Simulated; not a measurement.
AlIr (CsCl type), relaxed with r²SCAN (plane waves, PAW): a = b = c = 2.993 Å, α = β = γ = 90.00°.

| Quantity | Result |
|---|---|
| ΔH_f (eV/atom) | -1.04 |
| B₀ by P(V) fit (GPa) | 251 |
| K_Hill (GPa) | 250 |
| G_Hill (GPa) | 117 |
| highest Γ mode, no LO–TO term (cm⁻¹) | 294 |
| Θ_D (K) | 410 |

Problem. The same phase is relaxed and computed with PBEsol in the same code. What are the cell and these values now?

Solution. a = b = c = 2.9894 Å, α = β = γ = 90.00°.

ΔH_f (eV/atom): -0.92
B₀ by P(V) fit (GPa): 247
K_Hill (GPa): 246
G_Hill (GPa): 105
highest Γ mode, no LO–TO term (cm⁻¹): 292
Θ_D (K): 389

Standing as an ambient phase not checked: AlIr, CsCl type. Perhaps ordered models of mixed-site phases: AlIr, CsCl type. All cells were relaxed under the symmetry of their starts (and spin orders); stability against distortions was not tested throughout. Rows with no word on spin ran without spin polarisation. Spin–orbit coupling is left out wherever it is not named.

Potentials: the later of the program's two PAW sets.

The program is a plane-wave DFT code.

Formation energies count from the lowest solids of the elements computed at the same level, not from gases.
